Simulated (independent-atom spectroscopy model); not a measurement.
## HfIN: X-ray fluorescence

Material: HfIN, density 8.334 g/cm³ (from a DFT-relaxed cell). Calculated with the Sherman equation for a thick sample under monochromatic light: primary fluorescence only, ideal detector. Only a fixed set of main lines is modelled (Kα, Kβ; from Sc Lℓ, Lη, Lα, Lβ1-4,6,15, Lγ1-3; from Gd Mα and Mβ, which are rough), and Siegbahn partners within 80 eV are merged at their weighted mean. Lines under 1 keV or 0.3 % are left out.

Conditions: 30 keV photons, incidence 60°, take-off 40° from the surface.

| energy (keV) | assignment | relative intensity | depth (μm) |
| --- | --- | --- | --- |
| 1.645 | Hf Mα1,2 | 2.2 | 0.39 |
| 1.699 | Hf Mβ | 0.53 | 0.29 |
| 3.936 | I Lα1,2 | 3.1 | 1.1 |
| 4.221 | I Lβ1 | 2.2 | 1.3 |
| 4.292 | I Lβ3,4 | 2.1 | 1.4 |
| 4.508 | I Lβ2,15 | 0.59 | 1.6 |
| 5.065 | I Lγ2,3 | 0.41 | 1.3 |
| 6.960 | Hf Lℓ | 3.3 | 2.5 |
| 7.893 | Hf Lα1,2 | 100.0 | 3.5 |
| 8.139 | Hf Lη | 1.9 | 3.7 |
| 8.905 | Hf Lβ4 | 21.9 | 4.6 |
| 9.023 | Hf Lβ6 | 1.5 | 4.8 |
| 9.023 | Hf Lβ1 | 91.0 | 4.8 |
| 9.163 | Hf Lβ3 | 30.3 | 5.0 |
| 9.346 | Hf Lβ2,15 | 26.1 | 5.2 |
| 10.516 | Hf Lγ1 | 14.8 | 4.3 |
| 10.866 | Hf Lγ2,3 | 10.2 | 3.8 |

The depth is the 1/e sampling depth of each line in this geometry.

No peak is listed for N: its lines are not excited, lie outside the range or fall under the cut.
